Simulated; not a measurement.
NaF (rock salt, Fm-3m) at seven volumes, the unnamed program at the r²SCAN level (PAW), scaled uniformly. One row is withheld.

```
V (Å³/atom)  P (GPa)  gap on the k-mesh (eV)
-----------  -------  ----------------------
11.032          6.39                    7.86
11.396          3.89                    7.65
11.760          1.78                    7.46
12.124          0.00                    7.28
12.487         -1.50                    7.11
12.851         -2.77                    6.96
13.215             ?                       ?
```

**Question.** Fit the shown pressures and predict the withheld one.

**Answer.** P = (3/2)B₀(x^(7/2) − x^(5/2))[1 + (3/4)(B′ − 4)(x − 1)] with x = (V₀/V)^(2/3). Least squares on the six rows gives V₀ = 12.124 Å³/atom, B₀ = 54.4 GPa, B′ = 4.62. At V = 13.215, x = 0.9442 and P = -3.84 GPa. The run itself gave -3.84 GPa.

**Question.** Do the same for the gap.

**Answer.** A parabola in y = ln(V/V₀) gives E_g = 7.28 + (-5.7)y + (4)y² eV; at y = 0.0862 that is 6.82 eV. The run gave 6.81 eV.

Symmetry was held in the r²SCAN relaxation; phonons on a q-mesh show no instability.

Potentials: the later of the program's two PAW sets.
